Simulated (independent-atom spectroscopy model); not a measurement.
MgH₂SeO₅: core-loss edges

Material: MgH₂SeO₅, density 3.037 g/cm³ (from a DFT-relaxed cell). Calculated core-loss signals from Born partial cross sections, each subshell integrated from its own tabulated edge; fine structure, white lines and giant resonances are missing. Listed are K, p, d and f edges from 35 to 3200 eV; where a pair is split by more than 0.35 of the window only the lower edge is given, and overlap of windows is ignored.

Conditions: 200 keV beam, collection semi-angle 10 mrad, window 200 eV.

```csv
edge (eV),assignment,relative intensity,cross section (b)
49,"Mg L2,3",100.0,207000
55,"Se M4,5",97.6,202000
161,"Se M2,3",6.6,13800
532,O K,5.0,2050
1303,Mg K,0.12,258
1434,"Se L2,3",0.31,639
```

No peak is listed for H: its lines are not excited, lie outside the range or fall under the cut.
